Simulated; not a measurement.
Polymorphs of Sb$_{2}$S$_{3}$, each relaxed with DFT-PBE with PAW potentials:

A: Pnma
a = 12.1955 Å, b = 3.8730 Å, c = 11.2444 Å, α = 90.00°, β = 90.00°, γ = 90.00°

```json
[
 {"atom": "Sb", "site": "4c", "symmetry": ".m.", "x": "0.1402", "y": "0.2500", "z": "0.5332"},
 {"atom": "Sb", "site": "4c", "symmetry": ".m.", "x": "0.4651", "y": "0.2500", "z": "0.3283"},
 {"atom": "S", "site": "4c", "symmetry": ".m.", "x": "0.1240", "y": "0.2500", "z": "0.9430"},
 {"atom": "S", "site": "4c", "symmetry": ".m.", "x": "0.0448", "y": "0.7500", "z": "0.3752"},
 {"atom": "S", "site": "4c", "symmetry": ".m.", "x": "0.3014", "y": "0.2500", "z": "0.1874"}
]
```

B: La2O3 or Ni2Al3 type (P-3m1)
a = b = 3.928 Å, c = 10.360 Å, α = β = 90.00°, γ = 120.00°

| atom | site | symmetry | x | y | z |
|---|---|---|---|---|---|
| Sb | 2d | 3m. | 0.3333 | 0.6667 | 0.1761 |
| S | 1a | -3m. | 0.0000 | 0.0000 | 0.0000 |
| S | 2d | 3m. | 0.6667 | 0.3333 | 0.3142 |

### Question
Order them by energy per atom at 0 K (lowest first) at the level PBE.

### Answer
A (+0 meV/atom), B (+45 meV/atom)

### Question
Give each one's gap.

### Answer
A 1.30 eV; B 0.67 eV.

Constructed cells (a structure type filled with these elements, in neither database checked): B. Not the usual ambient phase: B. Weakly bound layers, chains or molecules computed without a dispersion correction, so cells and soft constants are ill determined: A (ribbons), B (S–Sb–S–Sb–S layers stacked along c). All cells were relaxed under the symmetry of their starts (and spin orders); stability against distortions was not tested throughout. Spin–orbit coupling is left out wherever it is not named.

Energies hold the estimated change up to a 700 eV cutoff; steps of a few meV lie near the error of the meshes.

Potentials: the later of the program's two PAW sets.
